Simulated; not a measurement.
Input:

Input:
```yaml
crystal:
  lattice:
    - [4.2783486506, 0.0, 0.0]
    - [-2.1391743253, 3.7051586176, 0.0]
    - [0.0, 0.0, 34.0]
  periodic: [true, true, false]
  atoms:
    - { symbol: Te, position: [0.6666666667, 0.3333333333, 0.4467089419] }
    - { symbol: Te, position: [0.0, 0.0, 0.5] }
    - { symbol: Te, position: [0.3333333333, 0.6666666667, 0.5532910581] }
kpoints:
  mp_grid: { grid: [12, 12, 1] }
hamiltonian:
  xc: r2scan
  dispersion: d4
  pseudopotentials: { kind: paw }
scf:
  occupations: { method: gaussian, width: 0.005 }
relax:
  f_tol: 0.005
  max_steps: 150
output:
  eigenvalues: true
  stress: true
  write_potential: true
  volumetric_format: []
```

Output (shortened):

```
WARN output.stress: scf.convergence.dr2_threshold = 2.5e-8 eV (the default of a walk held to its f_tol) is looser than the 3e-10 eV advised for a printed …
Relaxation: its limit of steps is 150 (relax.max_steps)
Pseudopotentials: kind: paw
Pseudopotential: Te, paw, valence charge 16
Functional definition: r2SCAN
Crystal: 3 atoms, lattice volume = 538.967 Å³
Basis set: ecut = 500 eV, 13701 PW (Γ), exchange–correlation on 128×128×1000 points (64 copies of the dense FFT grid, shifted against one another)
Bands: 29, of which v1, the nominal top of the filled ones, is band 24 counted from 1 (23 counted from 0)
Symmetry: 12 space group operations
Space group: P-3m1 (ITA 164), of the structure as read, at distance tolerance 8.1e-5 Å
k-points: 19 of 144
PAW frozen core: Te, regenerated for the run's functional
Initial wavefunctions: pseudopotential atomic-orbital guess
Eigensolver: davidson
Functional: x = r2scan, c = r2scan; τ floored in thin density (d = 2e-4 eV/Å³)
all-band conjugate gradients solve this SCF's bands
SCF 1 converged in 6 iterations: F = -20984.369975 eV  dr2 = 4.61e-7
relax step   1: F+E_penalty+E_count = -20984.36997483 eV  Δ(F+E_penalty+E_count) = +0.000e0 eV  max|allowed force component| = 2.300e-1 eV/Å  Δτ_max = 0.0000 Å  (6 SCF iters, dr2 threshold 6.25e-7 eV, accepted)
density extrapolation: transplant  |δρ|_rms = 6.480e-3 e/Å³  SAD shift = 7.938e-2 e/Å³
Crystal: 3 atoms, lattice volume = 538.967 Å³
Initial density: handed on by an earlier stage of this run
Initial wavefunctions: those handed on with the density
SCF 2 converged in 5 iterations: F = -20984.370564 eV  dr2 = 2.28e-6
relax step   2: F+E_penalty+E_count = -20984.37056356 eV  Δ(F+E_penalty+E_count) = -5.887e-4 eV  max|allowed force component| = 2.287e-1 eV/Å  Δτ_max = 0.0741 Å  (5 SCF iters, dr2 threshold 3.31e-6 eV, accepted)
density extrapolation: transplant  |δρ|_rms = 6.598e-3 e/Å³  SAD shift = 4.057e-2 e/Å³
Crystal: 3 atoms, lattice volume = 538.967 Å³
SCF 3 converged in 5 iterations: F = -20984.378765 eV  dr2 = 8.32e-7
relax step   3: F+E_penalty+E_count = -20984.37876491 eV  Δ(F+E_penalty+E_count) = -8.201e-3 eV  max|allowed force component| = 1.002e-2 eV/Å  Δτ_max = 0.0378 Å  (5 SCF iters, dr2 threshold 3.27e-6 eV, accepted)
Crystal: 3 atoms, lattice volume = 538.967 Å³
SCF 4 converged in 4 iterations: F = -20984.378765 eV  dr2 = 2.94e-9
relax step   4: F+E_penalty+E_count = -20984.37876521 eV  Δ(F+E_penalty+E_count) = -3.052e-7 eV  max|allowed force component| = 1.023e-2 eV/Å  Δτ_max = 0.0000 Å  (4 SCF iters, accepted)
density extrapolation: transplant  |δρ|_rms = 6.537e-3 e/Å³  SAD shift = 1.875e-3 e/Å³
Crystal: 3 atoms, lattice volume = 538.967 Å³
SCF 5 converged in 4 iterations: F = -20984.378782 eV  dr2 = 1.64e-8
relax step   5: F+E_penalty+E_count = -20984.37878198 eV  Δ(F+E_penalty+E_count) = -1.677e-5 eV  max|allowed force component| = 6.372e-4 eV/Å  Δτ_max = 0.0017 Å  (4 SCF iters, accepted)
Crystal: 3 atoms, lattice volume = 538.967 Å³
SCF 6 converged in 2 iterations: F = -20984.378782 eV  dr2 = 4.97e-9
WARN: The output density's exchange-correlation potential varies sharply where the density is thin …
SCF converged after 2 iterations
Stability not checked: this state was not tested for a lower state beside it, because too few of the mixer's solves of this state at the end of the SCF gave a …
Free energy (F): -20984.378782 eV
Harris-Foulkes:  -20984.378782 eV  (|F-HF|=3.30e-9)
Internal energy: -20984.378782 eV  (E = F + TS)
E sigma→0 (E₀):  -20984.378782 eV
Fermi energy:    -5.043524 eV
--- Per-component energies (eV) ---
  E_band       = -1483.543369
  E_kinetic    = 537.962516
  E_local      = -92451.825949  (includes V_loc(G=0)·N_el)
  E_nonlocal   = -931.847390
  E_hartree    = 46423.374114
  E_xc         = -343.610450
  E_vxc        = -333.127519  (∫ρ·V_xc dr)
  E_paw        = -14058.275654  (= ΣΔE_a)
  E_vpaw       = -1172.455952  (= ΣTr[D̂ρ^β])
  E_aug_tail   = -0.000115  (compensation charges beyond the density's cutoff)
  E_vtau       = 21.002954  (kinetic-family band-sum trace: ∫τ·v_τ [+ j·A + Jᵃ·Aᵃ] dr)
  E_ewald      = 39839.291589
  E_disp       = -0.302009  (pairwise vdW)
  E_core_change = 0.854566  (= ΣΔE_core)
  E_smearing   =  0.000000  (= −TS)
  E_closure    = 0.000000  (closes the sum)
  Σ components = -20984.378782   (vs F -20984.378782, Δ=0.00e0)
--- Forces (eV/Å), atoms counted from 1 ---
  atom   1  Te     0.00000000     0.00000000    -0.00063167
  atom   2  Te     0.00000000     0.00000000     0.00000000
  atom   3  Te     0.00000000     0.00000000     0.00063167
  max |Σ_I F_I| component: 1.08e-19 eV/Å
--- 2D stress c σ (N/m, compression-positive) ---
       -0.876538       0.000000       0.000000
        0.000000      -0.876538       0.000000
        0.000000       0.000000       0.000000
  P = ½ c Tr σ = -0.8765 N/m
  The stress holds the Pulay correction. Without it, at fixed plane waves: P = -0.8864 N/m
  The stress includes an estimate of the error left by incomplete SCF convergence (largest component -0.0001 N/m …
--- Band table (eV; the first three rows and the last of 19) ---
  k-point 0: bands = ["-44.0966", "-44.0932", "-44.0932", "-44.0899", "-44.0899", "-42.5367", "-42.5367", "-42.5352", "-42.5352", "-42.5202", "-42.5202", "-42.5191", "-42.5191", "-42.5133", "-42.5133", "-19.3123", "-16.5307", "-13.8723", "-7.8614", "-7.8614", …
  k-point 1: bands = ["-44.0965", "-44.0932", "-44.0931", "-44.0898", "-44.0898", "-42.5367", "-42.5366", "-42.5352", "-42.5351", "-42.5203", "-42.5203", "-42.5192", "-42.5191", "-42.5132", "-42.5132", "-19.2490", "-16.4911", "-13.9504", "-8.2733", "-8.0006", …
  k-point 2: bands = ["-44.0964", "-44.0932", "-44.0930", "-44.0895", "-44.0895", "-42.5367", "-42.5362", "-42.5355", "-42.5348", "-42.5207", "-42.5205", "-42.5194", "-42.5190", "-42.5131", "-42.5130", "-19.0620", "-16.3812", "-14.1907", "-8.9483", "-8.3134", …
  k-point 18: bands = ["-44.0954", "-44.0929", "-44.0929", "-44.0883", "-44.0883", "-42.5358", "-42.5356", "-42.5348", "-42.5348", "-42.5217", "-42.5204", "-42.5203", "-42.5203", "-42.5123", "-42.5123", "-17.3454", "-16.0546", "-16.0546", "-9.9112", …
  band table: 29 of 29 bands, residual norms ≤ 1.0e-3 eV
--- Relaxed structure (5 steps of the walk, 5 accepted, 0 SCFs on fresh bases) ---
  F+E_penalty+E_count = -20984.37878198 eV   max|allowed force component| = 6.372e-4 eV/Å
  cell:  # Å, volume = 538.9667 Å³
    - [4.278348650561622, 0.0, 0.0]
    - [-2.139174325280811, 3.7051586176332365, 0.0]
    - [0.0, 0.0, 34.0]
  atoms:
    - { symbol: Te, position: [0.6666666666666666, 0.3333333333333333, 0.44782854522764687] }
    - { symbol: Te, position: [0.0, 1.754939245909896e-99, 0.5] }
    - { symbol: Te, position: [0.3333333333333333, 0.6666666666666666, 0.5521714547723532] }
```

Cost: roughly 6 core-minutes on shared cores.

This run is a variant of the relaxed cell: strain +2 % along x, +2 % along y, atoms relaxed.

The layer was typed in or built on a layer type; whether it exists free-standing was not checked. The strained cell keeps its size and symmetry.

Potentials: the later of the program's two PAW sets.

The program is a plane-wave DFT code.
